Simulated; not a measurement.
BiB (NiAs type, space group No. 194) at seven volumes, PBE in a plane-wave PAW code, shape and atoms relaxed at each. One row is withheld.

```tsv
V (Å³/atom)	P (GPa)
17.183	8.29
17.750	4.94
18.316	2.07
18.883	0.00
19.449	-2.09
20.016	?
20.582	-5.38
```

Q: Fit the shown pressures and predict the withheld one.

A: P = (3/2)B₀(x^(7/2) − x^(5/2))[1 + (3/4)(B′ − 4)(x − 1)] with x = (V₀/V)^(2/3). Least squares on the six rows gives V₀ = 18.848 Å³/atom, B₀ = 73.1 GPa, B′ = 4.27. At V = 20.016, x = 0.9607 and P = -3.87 GPa. The run itself gave -3.88 GPa. The fit is less sure near V₀: between 18.316 and 18.883 Å³/atom the relaxed cell changes shape abruptly (c falls from 6.155 to 6.112 Å although the volume grows), and one smooth curve doesn't follow that. So the fitted V₀ lies below the row at zero pressure, and B₀ and B′ are averages over both shapes.

Space group P6_3/mmc (NiAs type). The cell is a constructed one: a structure type filled with these elements; neither database checked (COD, Materials Project) lists it. Whether it is the stable phase at ambient conditions was not checked. The PBE relaxation kept the symmetry of its start; its stability against distortions is not shown here. Spin–orbit coupling is left out wherever it is not named.

Potentials: the later of the program's two PAW sets.
